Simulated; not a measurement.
ZrN (rock salt)

```xyz
4
Lattice="0.0000 4.5952 4.5952 2.2976 2.2976 4.5952 2.2976 2.2976 0.0000" Properties=species:S:1:pos:R:3 pbc="T T T"
N      0.0000     0.0000     0.0000
N      2.2976     4.5952     2.2976
Zr     2.2976     2.2976     2.2976
Zr     2.2976     4.5952     4.5952
```

A phonon eigenvector at X = (0.5, 0.5, 0.0) is frozen into this cell: atom i moves by Q times the vector below, so Q is the largest atomic displacement, in Å. The cell is held. It is one choice among 2 degenerate patterns. (q is in reciprocal vectors of the primitive cell; the cell shown is doubled to hold the pattern.)

```csv
atom,x,y,z
N1,0.000,-0.520,0.000
N2,0.000,0.520,0.000
Zr3,0.000,1.000,0.000
Zr4,0.000,-1.000,0.000
```

Method: PBE (plane waves to 420 eV, PAW, scalar-relativistic). k mesh 17×17×17 (Γ-centred), Fermi-Dirac smearing 0.05 eV. E stands for the smeared free energy. With partly filled bands, energies and forces of such displacements shift with the k mesh and the smearing. The PAW data are the program's earlier set. ZrN is run without spin polarisation. ZrN was relaxed with its symmetry unable to fall. ΔE is measured from the undisplaced structure. The last digit holds for this mesh only.

```tsv
Q (Å)	ΔE (meV/cell)
-0.180	431.8
-0.150	300.3
-0.120	withheld
-0.090	108.5
-0.060	48.3
-0.030	12.1
0.000	0.0
0.030	12.1
0.060	48.3
0.090	108.5
0.120	withheld
0.150	300.3
0.180	431.8
```

Fit an even polynomial form (powers 2, 4) to the given rows and predict ΔE at Q = 0.120.

Least squares on the 11 given rows: ΔE = (13410)·Q² + (-2513)·Q⁴, in meV/cell with Q in Å; root-mean-square residual 0.08 meV/cell. At 0.120 the fit gives 192.6 meV/cell; the calculation gives 192.5 meV/cell, so the interpolation is off by 0.1 (+0.1 %). The quadratic term alone would give 193.1 meV/cell.

(For displaced atoms, the force is minus the slope of the energy, and its curvature is a force constant, which sets phonon frequencies.)
